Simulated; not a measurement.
Ce (fcc (Cu type), Fm-3m) under volume change, plane-wave PAW LDA, scaled uniformly.

```json
[
 {"V (Å³/atom)": "21.016", "E − E(relaxed) (meV/atom)": "39.1", "P (GPa)": "6.63"},
 {"V (Å³/atom)": "21.709", "E − E(relaxed) (meV/atom)": "16.3", "P (GPa)": "4.00"},
 {"V (Å³/atom)": "22.402", "E − E(relaxed) (meV/atom)": "…", "P (GPa)": "…"},
 {"V (Å³/atom)": "23.094", "E − E(relaxed) (meV/atom)": "0.0", "P (GPa)": "0.00"},
 {"V (Å³/atom)": "23.787", "E − E(relaxed) (meV/atom)": "3.4", "P (GPa)": "-1.55"},
 {"V (Å³/atom)": "24.480", "E − E(relaxed) (meV/atom)": "…", "P (GPa)": "…"},
 {"V (Å³/atom)": "25.173", "E − E(relaxed) (meV/atom)": "28.1", "P (GPa)": "-4.04"}
]
```

**Question.** Complete the blanks.

**Answer.** 
- 22.402, E − E(relaxed) (meV/atom): 3.8
- 22.402, P (GPa): 1.82
- 24.480, E − E(relaxed) (meV/atom): 13.1
- 24.480, P (GPa): -2.88

**Question.** What does a third-order Birch–Murnaghan fit give for V₀, B₀ and B′?

**Answer.** V₀ = 23.09 Å³/atom, B₀ = 56.6 GPa, B′ = 4.6.

The LDA relaxation kept the symmetry of its start. The workflow began spin-polarised and lost its moments. This non-magnetic state with bonding 4f electrons corresponds to α-Ce, the collapsed fcc phase, and not to the larger γ-Ce (a = 5.16 Å), whose 4f electron is localised. LDA also makes α-Ce too small. The 4f shell is in the valence. No Hubbard U is applied. Scalar-relativistic: spin–orbit coupling is off unless named, which matters more the heavier the elements.

Potentials: the later of the program's two PAW sets.
